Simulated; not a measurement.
ZrRh (CsCl type, Pm-3m) under volume change, the unnamed program at the PBE level (PAW), scaled uniformly.

```csv
V (Å³/atom),E − E(relaxed) (meV/atom),P (GPa)
16.259,88.2,19.10
16.795,37.0,11.69
17.331,8.8,5.38
17.867,0.0,0.00
18.403,(withheld),(withheld)
18.939,29.9,-8.48
19.475,(withheld),(withheld)
```

Q: Fill in the missing entries.

A: 
- 18.403, E − E(relaxed) (meV/atom): 7.9
- 18.403, P (GPa): -4.58
- 19.475, E − E(relaxed) (meV/atom): 63.9
- 19.475, P (GPa): -11.79

Q: What does a third-order Birch–Murnaghan fit give for V₀, B₀ and B′?

A: V₀ = 17.87 Å³/atom, B₀ = 165 GPa, B′ = 4.3.

The workflow started from an entry of the Crystallography Open Database (COD), which files this formula under 2 space groups. Its standing as an ambient phase is unchecked. The PBE relaxation kept the symmetry of its start; whether a distortion lowers the energy is not shown. The run is not spin-polarised.

Potentials: the later of the program's two PAW sets.
